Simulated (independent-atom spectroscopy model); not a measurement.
**Zn₂As₂O₇: neutron scattering length density**

Material: Zn₂As₂O₇, density 4.746 g/cm³ (from a DFT-relaxed cell). Computed from tabulated neutron scattering lengths and cross sections; absorption goes as the wavelength, and magnetic scattering is left out.

Wavelength 6 Å.

| Item | Value |
| --- | --- |
| Scattering length density | 4.74 × 10⁻⁶ Å⁻² |
| Critical q | 0.0154 Å⁻¹ |
| Absorption coefficient | 0.273 cm⁻¹ |
| Incoherent coefficient | 0.00199 cm⁻¹ |
| N × coherent cross section (no crystal structure) | 0.354 cm⁻¹ |
| 1/e length, absorption and incoherent | 36.4 mm |
| X-ray scattering length density at Cu Kα (rₑNΣf₁, Henke) | 36.4 × 10⁻⁶ Å⁻² |
